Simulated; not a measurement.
Ga (α-Ga), relaxed and computed with several functionals (plane waves, PAW).

```csv
functional,a (Å),c (Å),V (Å³/atom)
LDA,4.424,4.434,18.37
PBE+D3(BJ),4.508,4.509,19.40
r²SCAN,4.474,4.526,19.23
PBEsol,4.479,4.486,19.08
PBE,?,?,?
r²SCAN+D4,4.442,4.499,18.88
```

### Question
Some entries are withheld; supply them.

### Answer

- PBE, a (Å): 4.582
- PBE, c (Å): 4.583
- PBE, V (Å³/atom): 20.32

All cells were relaxed under the symmetry of their starts (and spin orders); stability against distortions was not tested throughout. Spin–orbit coupling is left out wherever it is not named.

Potentials: the earlier of the program's two PAW sets. The files were generated under PBE; for other functionals the program regenerates the frozen cores, and for LDA and PBEsol the local potential too.

The program is a plane-wave DFT code.
